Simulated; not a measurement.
A distorted cell of MgS (rock salt):

```yaml
crystal:
  lattice:
    - [0.00000, 2.59105, 2.59105]
    - [2.59105, 0.00000, 2.59105]
    - [2.59105, 2.59105, 0.00000]
  atoms:
    - { symbol: Mg, position: [0.03602, 0.03602, 0.96398] }
    - { symbol: S, position: [0.47269, 0.47269, 0.52731] }
```

All values below come from PBEsol (plane waves to 420 eV, PAW, scalar-relativistic). k mesh 11×11×11 (Γ-centred), Fermi-Dirac smearing 0.05 eV. Stress and pressure are positive under compression. MgS was relaxed with its symmetry unable to fall. The relaxation of MgS began in P3_121 and ended in this group.

What forces act on the atoms (eV/Å, Cartesian)?


```
atom     Fx     Fy      Fz
----  -----  -----  ------
Mg1   0.000  0.000  -1.628
S2    0.000  0.000   1.628
```

What is the stress tensor (GPa)?


```
   -0.9      0.0      0.0
    0.0     -0.9      0.0
    0.0      0.0     13.8
```
The pressure, a third of the trace, is 4.0 GPa.

(For displaced atoms, the force is minus the slope of the energy, and its curvature is a force constant, which sets phonon frequencies.)
